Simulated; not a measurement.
Input:

Input:
```yaml
crystal:
  lattice:
    - [5.6666837089, 0.0, 0.0]
    - [-2.8333418545, 4.9074920471, 0.0]
    - [0.0, 0.0, 9.2573738204]
  atoms:
    - { symbol: Hf, position: [0.0, 0.0, 0.0] }
    - { symbol: Hf, position: [0.0, 0.0, 0.5] }
    - { symbol: Hf, position: [0.3333333333, 0.6666666667, 0.25] }
    - { symbol: Hf, position: [0.6666666667, 0.3333333333, 0.75] }
    - { symbol: Pt, position: [0.5, 0.0, 0.0] }
    - { symbol: Pt, position: [0.5, 0.5, 0.5] }
    - { symbol: Pt, position: [0.0, 0.5, 0.0] }
    - { symbol: Pt, position: [0.5, 0.0, 0.5] }
    - { symbol: Pt, position: [0.5, 0.5, 0.0] }
    - { symbol: Pt, position: [0.0, 0.5, 0.5] }
    - { symbol: Pt, position: [0.8304024675, 0.6608049349, 0.25] }
    - { symbol: Pt, position: [0.1695975325, 0.3391950651, 0.75] }
    - { symbol: Pt, position: [0.1695975325, 0.8304024675, 0.75] }
    - { symbol: Pt, position: [0.8304024675, 0.1695975325, 0.25] }
    - { symbol: Pt, position: [0.3391950651, 0.1695975325, 0.25] }
    - { symbol: Pt, position: [0.6608049349, 0.8304024675, 0.75] }
kpoints:
  mp_grid: { grid: [9, 9, 5] }
hamiltonian:
  xc: r2scan
  pseudopotentials: { kind: paw }
scf:
  occupations: { method: gaussian, width: 0.1 }
relax:
  f_tol: 0.002
  max_steps: 60
  cell: { stress_tol: 0.015 }
output: { eigenvalues: true }
```

Output (shortened):

```
Pseudopotential: Hf, paw, valence charge 26
Pseudopotential: Pt, paw, valence charge 18
Functional definition: r2SCAN
Crystal: 16 atoms, lattice volume = 257.440 Å³
Basis set: ecut = 500 eV, 6543 PW (Γ), exchange–correlation on 180×180×288 points (64 copies of the dense FFT grid, shifted against one another)
Bands: 192, of which v1, the nominal top of the filled ones, is band 160 counted from 1 (159 counted from 0)
Symmetry: 24 space group operations
Space group: P63/mmc (ITA 194), of the structure as read, at distance tolerance 6.4e-5 Å
k-points: 36 of 405
SCF 1 converged in 10 iterations: F = -213392.104174 eV  dr2 = 3.36e-8
relax step   1: F+E_penalty+E_count = -213392.10417363 eV  Δ(F+E_penalty+E_count) = +0.000e0 eV  max|allowed force component| = 1.214e-3 eV/Å  Δτ_max = 0.0000 Å  P = -0.012 GPa  Ω = 257.440 Å³  (10 SCF iters, dr2 threshold 1.00e-7 eV, accepted)
Crystal: 16 atoms, lattice volume = 257.394 Å³
SCF 2 converged in 7 iterations: F = -213392.104189 eV  dr2 = 1.43e-10
relax step   2: F+E_penalty+E_count = -213392.10418860 eV  Δ(F+E_penalty+E_count) = -1.497e-5 eV  max|allowed force component| = 1.738e-3 eV/Å  Δτ_max = 0.0001 Å  P = +0.034 GPa  Ω = 257.394 Å³  energy of the carried Pulay correction = +1.838e-5 eV  (7 SCF …
Crystal: 16 atoms, lattice volume = 257.428 Å³
SCF 3 converged in 9 iterations: F = -213392.104179 eV  dr2 = 2.36e-12
relax step   3: F+E_penalty+E_count = -213392.10417939 eV  Δ(F+E_penalty+E_count) = -5.756e-6 eV  max|allowed force component| = 1.398e-5 eV/Å  Δτ_max = 0.0001 Å  P = +0.000 GPa  Ω = 257.428 Å³  energy of the carried Pulay correction = +4.927e-6 eV  (9 SCF iters, accepted)
Crystal: 16 atoms, lattice volume = 257.428 Å³
SCF 4 converged in 5 iterations: F = -213392.104176 eV  dr2 = 8.82e-12
relax step   4: F+E_penalty+E_count = -213392.10417576 eV  Δ(F+E_penalty+E_count) = +3.633e-6 eV  max|allowed force component| = 1.334e-5 eV/Å  Δτ_max = 0.0000 Å  P = +0.000 GPa  Ω = 257.428 Å³  stress off target by 3.23e-4 GPa  SCF on the basis re-selected …
SCF converged after 5 iterations
Stability not checked: this state was not tested for a lower state beside it, because too few of the mixer's solves of this state at the end of the SCF gave a …
Free energy (F): -213392.104176 eV
Harris-Foulkes:  -213392.104176 eV  (|F-HF|=2.91e-11)
Internal energy: -213392.096964 eV  (E = F + TS)
E sigma→0 (E₀):  -213392.100570 eV
Entropy (-TS):   -0.007212 eV (-0.451 meV/atom)
Fermi energy:    23.568316 eV
--- Per-component energies (eV) ---
  E_band       = -1353.822734
  E_kinetic    = 9360.171773
  E_local      = -36574.323614  (includes V_loc(G=0)·N_el)
  E_nonlocal   = -2580.574804
  E_hartree    = 15627.677198
  E_xc         = -4149.147354
  E_vxc        = -5247.924646  (∫ρ·V_xc dr)
  E_paw        = -141565.087846  (= ΣΔE_a)
  E_vpaw       = 2113.404143  (= ΣTr[D̂ρ^β])
  E_aug_tail   = 0.001786  (compensation charges beyond the density's cutoff)
  E_vtau       = 320.068038  (kinetic-family band-sum trace: ∫τ·v_τ [+ j·A + Jᵃ·Aᵃ] dr)
  E_ewald      = -53509.322258
  E_core_change = -1.491846  (= ΣΔE_core)
  E_smearing   = -0.007212  (= −TS)
  E_closure    =  0.000000  (closes the sum)
  Σ components = -213392.104176   (vs F -213392.104176, Δ=0.00e0)
--- Forces (eV/Å), atoms counted from 1 ---
  atom   1  Hf     0.00000000     0.00000000     0.00000000
  atom   2  Hf     0.00000000     0.00000000     0.00000000
  atom   3  Hf     0.00000000     0.00000000     0.00000000
  atom   4  Hf     0.00000000     0.00000000     0.00000000
  atom   5  Pt     0.00000000     0.00000000     0.00000000
  atom   6  Pt     0.00000000     0.00000000     0.00000000
  atom   7  Pt     0.00000000     0.00000000     0.00000000
  atom   8  Pt     0.00000000     0.00000000     0.00000000
  atom   9  Pt     0.00000000     0.00000000     0.00000000
  atom  10  Pt     0.00000000     0.00000000     0.00000000
  atom  11  Pt     0.00000000    -0.00001334     0.00000000
  atom  12  Pt     0.00000000     0.00001334     0.00000000
  atom  13  Pt     0.00001156    -0.00000667     0.00000000
  atom  14  Pt    -0.00001156     0.00000667     0.00000000
  atom  15  Pt     0.00001156     0.00000667     0.00000000
  atom  16  Pt    -0.00001156    -0.00000667     0.00000000
  max |Σ_I F_I| component: 1.36e-17 eV/Å
--- Stress (GPa, compression-positive) ---
        0.000323       0.000000       0.000000
        0.000000       0.000323       0.000000
        0.000000       0.000000      -0.000100
  P = ⅓ Tr σ = 0.0002 GPa (0.002 kbar)
--- Band table (eV; the first three rows and the last of 36) ---
  k-point 0: bands = ["-77.1911", "-77.1815", "-77.1812", "-77.1719", "-77.1719", "-77.1716", "-77.1671", "-77.1671", "-77.1670", "-77.1670", "-77.1623", "-77.1623", "-40.9514", "-40.9506", "-40.7521", "-40.7518", "-30.9775", "-30.9727", "-30.9654", …
  k-point 1: bands = ["-77.1906", "-77.1844", "-77.1783", "-77.1721", "-77.1717", "-77.1717", "-77.1686", "-77.1686", "-77.1656", "-77.1656", "-77.1625", "-77.1625", "-40.9513", "-40.9507", "-40.7520", "-40.7519", "-30.9771", "-30.9732", "-30.9616", …
  k-point 2: bands = ["-77.1892", "-77.1871", "-77.1756", "-77.1735", "-77.1710", "-77.1710", "-77.1699", "-77.1699", "-77.1642", "-77.1642", "-77.1632", "-77.1632", "-40.9511", "-40.9509", "-40.7520", "-40.7519", "-30.9760", "-30.9745", "-30.9554", …
  k-point 35: bands = ["-77.1821", "-77.1821", "-77.1754", "-77.1754", "-77.1745", "-77.1737", "-77.1684", "-77.1684", "-77.1659", "-77.1655", "-77.1655", "-77.1651", "-40.9516", "-40.9516", "-40.7526", "-40.7525", "-30.9410", "-30.9410", "-30.9252", …
--- Relaxed structure (3 steps of the walk, 2 accepted, 1 SCFs on fresh bases) ---
  F+E_penalty+E_count = -213392.10417576 eV   max|allowed force component| = 1.334e-5 eV/Å   (the final SCF, on the basis selected at the relaxed cell)
  cell:  # Å, volume = 257.4277 Å³
    - [5.666651470777702, 2.886753627670437e-11, 0.0]
    - [-2.833325735413851, 4.907464128071509, 0.0]
    - [0.0, 0.0, 9.25702988749698]
  atoms:
    - { symbol: Hf, position: [0.0, 0.0, 0.0] }
    - { symbol: Hf, position: [0.0, 0.0, 0.5] }
    - { symbol: Hf, position: [0.33333333333333326, 0.6666666666666667, 0.25] }
    - { symbol: Hf, position: [0.6666666666666669, 0.33333333333333326, 0.7500000000000001] }
    - { symbol: Pt, position: [0.5, 0.0, 0.0] }
    - { symbol: Pt, position: [0.5, 0.5, 0.5] }
    - { symbol: Pt, position: [-5.551115123125783e-17, 0.5, 0.0] }
    - { symbol: Pt, position: [0.5, 0.0, 0.5] }
    - { symbol: Pt, position: [0.5, 0.5, 0.0] }
    - { symbol: Pt, position: [-5.551115123125783e-17, 0.5, 0.5] }
    - { symbol: Pt, position: [0.8303969649356346, 0.6607939298712691, 0.25] }
    - { symbol: Pt, position: [0.16960303506436541, 0.3392060701287307, 0.7500000000000001] }
    - { symbol: Pt, position: [0.1696030350643653, 0.8303969649356344, 0.7500000000000001] }
    - { symbol: Pt, position: [0.8303969649356346, 0.16960303506436541, 0.25] }
    - { symbol: Pt, position: [0.3392060701287308, 0.16960303506436544, 0.25] }
    - { symbol: Pt, position: [0.6607939298712693, 0.8303969649356344, 0.7500000000000001] }
```

Cost: very roughly 14 core-minutes on shared cores.

Space group P6_3/mmc. The workflow started from a Materials Project entry (that database holds measured and hypothetical structures alike); the Crystallography Open Database files this formula in space group No. 194, but the cells were not matched. Its standing as an ambient phase is unchecked. The r²SCAN relaxation kept the symmetry of its start; its stability against distortions is not shown here. No spin polarisation was allowed. Scalar-relativistic: spin–orbit coupling is off unless named, which matters more the heavier the elements.

Potentials: the later of the program's two PAW sets.

The program is a plane-wave DFT code.
